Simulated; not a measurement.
The relaxed structure here is a generated cell of VSi2: the first start was made by placing the elements on the sites of a structure type, and the end was not matched to a known phase here, so it may be hypothetical.

The end point of a relaxation of VSi$_{2}$. Space group Pnma (No. 62). Level of theory: r2SCAN (plane waves to 500 eV, PAW, scalar-relativistic).

```cif
data_Si8V4
_chemical_formula_sum 'V4 Si8'
_space_group_name_H-M_alt 'P 1'
_space_group_IT_number 1
_cell_length_a 5.98901
_cell_length_b 3.23110
_cell_length_c 8.30749
_cell_angle_alpha 90.000
_cell_angle_beta 90.000
_cell_angle_gamma 90.000
loop_
_space_group_symop_operation_xyz
  'x, y, z'
loop_
_atom_site_label
_atom_site_type_symbol
_atom_site_fract_x
_atom_site_fract_y
_atom_site_fract_z
_atom_site_occupancy
V1 V 0.75694 0.25000 0.67594 1
V2 V 0.25694 0.25000 0.82406 1
V3 V 0.24306 0.75000 0.32406 1
V4 V 0.74306 0.75000 0.17594 1
Si1 Si 0.63589 0.25000 0.95784 1
Si2 Si 0.13589 0.25000 0.54216 1
Si3 Si 0.36411 0.75000 0.04216 1
Si4 Si 0.86411 0.75000 0.45784 1
Si5 Si 0.57003 0.25000 0.38055 1
Si6 Si 0.07003 0.25000 0.11945 1
Si7 Si 0.42997 0.75000 0.61945 1
Si8 Si 0.92997 0.75000 0.88055 1
```

For VSi2, the volume per atom comes out as 13.40 Å³, the band gap comes out as no gap (metallic) and the density of states at the Fermi level is about 0.57 states/eV/atom (0.05 eV Fermi–Dirac broadening, 6×12×5 k-mesh). The magnetic moment comes out as zero (the starting moments vanished), the shortest distances comes out as Si–Si 2.40 Å; Si–V 2.45 Å; V–V 3.23 Å and the k-mesh comes out as 6×12×5.

Band energies at high-symmetry points (eV from the Fermi level; labels of this space group; no spin-orbit coupling), from −5 eV up to 2.3 eV:

```json
[
 {"point": "Γ", "energies": "-4.74 -3.84 -3.69 -2.36 -2.32 -2.26 -1.75 -1.47 -1.25 -0.81 -0.63 -0.62 -0.53 -0.46 -0.15 0.06 0.17 0.44 0.61 0.72 0.89 1.39 2.05 2.25"},
 {"point": "X", "energies": "-3.96 -3.96 -2.90 -2.90 -2.82 -2.82 -1.67 -1.67 -1.36 -1.36 -1.28 -1.28 -0.55 -0.55 -0.54 -0.54 0.41 0.41 0.90 0.90 1.74 1.74"},
 {"point": "S", "energies": "-4.71 -4.71 -4.71 -4.71 -2.86 -2.86 -2.86 -2.86 -1.58 -1.58 -1.58 -1.58 -1.14 -1.14 -1.14 -1.14 -0.74 -0.74 -0.74 -0.74 2.24 2.24 2.24 2.24"},
 {"point": "Y", "energies": "-3.71 -3.71 -2.86 -2.86 -2.00 -2.00 -1.77 -1.77 -1.11 -1.11 -0.64 -0.64 -0.56 -0.56 -0.28 -0.28 1.97 1.97 2.18 2.18"},
 {"point": "Z", "energies": "-4.20 -4.20 -3.39 -3.39 -1.54 -1.54 -1.36 -1.36 -1.36 -1.36 -0.93 -0.93 -0.29 -0.29 -0.17 -0.17 -0.04 -0.04 1.20 1.20 1.47 1.47 2.10 2.10"},
 {"point": "U", "energies": "-4.14 -4.14 -3.74 -3.74 -1.62 -1.62 -1.46 -1.46 -1.22 -1.22 -1.07 -1.07 -0.99 -0.99 -0.55 -0.55 0.56 0.56 0.83 0.83 2.00 2.00 2.26 2.26"},
 {"point": "R", "energies": "-4.21 -4.21 -4.21 -4.21 -3.06 -3.06 -3.06 -3.06 -2.06 -2.06 -2.06 -2.06 -1.26 -1.26 -1.26 -1.26 -0.58 -0.58 -0.58 -0.58"},
 {"point": "T", "energies": "-3.48 -3.48 -2.89 -2.89 -2.66 -2.66 -2.09 -2.09 -1.20 -1.20 -0.62 -0.62 -0.23 -0.23 0.02 0.02 1.81 1.81"}
]
```

No spin polarisation in the result: the starting moments vanished.

The run could not lose the symmetry of its start, so the end can be a saddle point.
